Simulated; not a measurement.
Relaxed-ion elastic tensor of WO3 in space group P2_1/c (No. 14; W on 4e, O on 4e, O on 4e, O on 4e) in GPa (Voigt order), LDA (plane waves, PAW); density 7.44 g/cm³, 12.94 Å³ per atom.

```csv
,1,2,3,4,5,6
1,138,0.0,67.6,0.0,-25.0,0.0
2,0.0,101,1.1,0.0,-27.4,0.0
3,67.6,1.1,104,0.0,-22.1,0.0
4,0.0,0.0,0.0,42.2,0.0,15.5
5,-25.0,-27.4,-22.1,0.0,60.5,0.0
6,0.0,0.0,0.0,15.5,0.0,68.0
```

Problem. Is the crystal mechanically stable?

Solution. Yes: the smallest eigenvalue of C is 34.9 GPa.

Problem. Work out the Voigt, Reuss and Hill averages.

Solution. K_V = 53.4, K_R = 37.8, K_H = 45.6; G_V = 52.4, G_R = 42.0, G_H = 47.2 GPa.

Problem. Give Young's modulus, Poisson's ratio, Pugh's ratio and the universal anisotropy index.

Solution. E = 9KG/(3K + G) = 105 GPa; ν = 0.12; K/G = 0.97 (brittle by the Pugh limit of 1.75); A_U = 5G_V/G_R + K_V/K_R − 6 = 1.66.

Problem. Estimate the sound speeds and the Debye temperature.

Solution. v_l = √((K + 4G/3)/ρ) = 3820 m/s, v_t = √(G/ρ) = 2520 m/s, mean 2760 m/s; Θ = (h/k)(3n/4πV)^(1/3) v_m = 350 K.

Problem. Solve the Christoffel equation for the three sound speeds along x, y, z.

Solution. Eigenvalues of C_ijkl n_j n_l equal ρv². In km/s, slowest first: x 2.67, 3.02, 4.42; y 2.17, 3.18, 3.68; z 2.38, 2.62, 3.90.

Problem. How much does each axis shrink under pressure?

Solution. Linear compressibilities β_i = Σ_j S_ij (j = 1 to 3): x 5.1, y 13, z 8.5 per TPa.

The first step of the workflow began from a Materials Project structure, measured or hypothetical; the Crystallography Open Database files this formula in space group No. 14, but the cells were not matched. Its standing as an ambient phase is unchecked. Symmetry was held in the LDA relaxation; whether a distortion lowers the energy is not shown. The run is not spin-polarised. No Hubbard U is applied. Scalar-relativistic: spin–orbit coupling is off unless named, which matters more the heavier the elements.

Potentials: the later of the program's two PAW sets.
